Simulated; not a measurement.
Data sheet: La3Tl (DFT)

La$_{3}$Tl:
```xyz
4
Lattice="5.0834 0.0000 0.0000 0.0000 5.0834 0.0000 0.0000 0.0000 5.0834" Properties=species:S:1:pos:R:3 pbc="T T T"
Tl     0.0000     0.0000     0.0000
La     0.0000     2.5417     2.5417
La     2.5417     0.0000     2.5417
La     2.5417     2.5417     0.0000
```

Space group Pm-3m (No. 221), Cu3Au type; conventional cell a = 5.083 Å, b = 5.083 Å, c = 5.083 Å, α = 90.00°, β = 90.00°, γ = 90.00°.

Method: plane-wave PAW PBE. The cell and atoms are relaxed at this level. Other levels are named where they apply.

**Cell and energy**

```yaml
volume_per_atom: 32.84 Å³
density: 7.85 g/cm³
Formation energy from the elements (no fitted shifts): -0.24 eV/atom
```

**Electronic structure**

```yaml
electronic_character: metallic (no gap)
Density of states at the Fermi level: 2.0 states/eV per atom (mean over ±0.08 eV)
```

**Mechanics**

```yaml
Bulk modulus (Birch–Murnaghan fit): 37.8 GPa
Pressure derivative B′: 4.2
```

The workflow started from an entry of the Crystallography Open Database (COD). Whether it is the stable phase at ambient conditions was not checked. The cell was relaxed with PBE under the symmetry of its start; whether a distortion lowers the energy is not shown. The references are the lowest solids computed at this level, not always the standard phases. Scalar-relativistic: spin–orbit coupling is off unless named, which matters more the heavier the elements.

Potentials: the later of the program's two PAW sets.
